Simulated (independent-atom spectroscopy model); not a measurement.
# Ion backscattering of Ca₂CuO₃

Material: Ca₂CuO₃, density 4.224 g/cm³ (from a cell in the Crystallography Open Database). Simulated ion backscattering from a thin film (Rutherford cross sections with L'Ecuyer screening, mean atomic weights, no energy loss or resonances); ideal resolution, and atoms about as light as the ion give no peak.

Input settings:

```yaml
task: "rbs"
elements: ["Ca", "Cu", "O"]
counts: [2, 1, 3]
density: 4.224   # g/cm^3
ion: "He"
ion_energy: 2.3   # MeV
scattering_angle: 170   # deg
```

Conditions: 2.3 MeV ⁴He ions, scattering angle 170°.

```csv
energy (keV),assignment,relative intensity,kinematic factor,cross section (b/sr)
834,O,20.3,0.3625,0.0560
1545,Ca,94.1,0.6718,0.389
1791,Cu,100.0,0.7785,0.827
```

Q: How do the shares of the listed intensity compare with the atomic fractions?

A: Cu: 46.6 % of the intensity, 16.7 % of the atoms; Ca: 43.9 % of the intensity, 33.3 % of the atoms; O: 9.5 % of the intensity, 50.0 % of the atoms. The Rutherford cross section grows roughly as Z².
